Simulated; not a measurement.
Kick test of a cell of NbVC2

It was relaxed at this level from a Materials Project cell.

Method: DFT PBE, scalar-relativistic, plane waves, PAW. Cutoff 420 eV; k points 18×18×18 on the computed 4-atom cell (Γ-centred); Gaussian smearing, width 0.10 eV; no spin polarisation.

The cell below (4 atoms, space group R-3m (No. 166)) is relaxed within its symmetry.

```xyz
4
Lattice="1.5370 0.8874 4.9667 -1.5370 0.8874 4.9667 0.0000 -1.7748 4.9667" Properties=species:S:1:pos:R:3 pbc="T T T"
Nb    0.0000    0.0000    0.0000
V     0.0000    0.0000    7.4500
C     0.0000    0.0000   11.2502
C     0.0000    0.0000    3.6497
```

For the test a repeat of it with 8 atoms (edges 3.07, 5.27, 5.32 Å) was strained at random (σ = 1.5 % a component), the atoms were moved at random (σ = 0.05 Å), and all was relaxed again on a coarse 8×8×4 mesh (in the run’s order of axes) with 0.20 eV smearing, with no symmetry imposed.

Trial moments died out on the coarse mesh, so the last step has no spin; another magnetic start might hold.

Task: What happens?

Result: It returns, within 1 meV/atom of the unmoved cell on that mesh and with the same symmetry when read at 0.1 Å. No instability shows in this cell; modes of other wave vectors, which need another repeat, aren't tested.

Wall times with 4 to 8 atoms in the input, where recorded: PBE single point (2 runs), 7.4 to 13 s each; PBE cell relaxation (2 runs), 2 to 4 min each. They ran on one thread of Intel Xeon Platinum 8259CL (Skylake/Cascade Lake). This isn't a like-for-like benchmark. The hosts were shared, so the times are rough. The program was a development build.
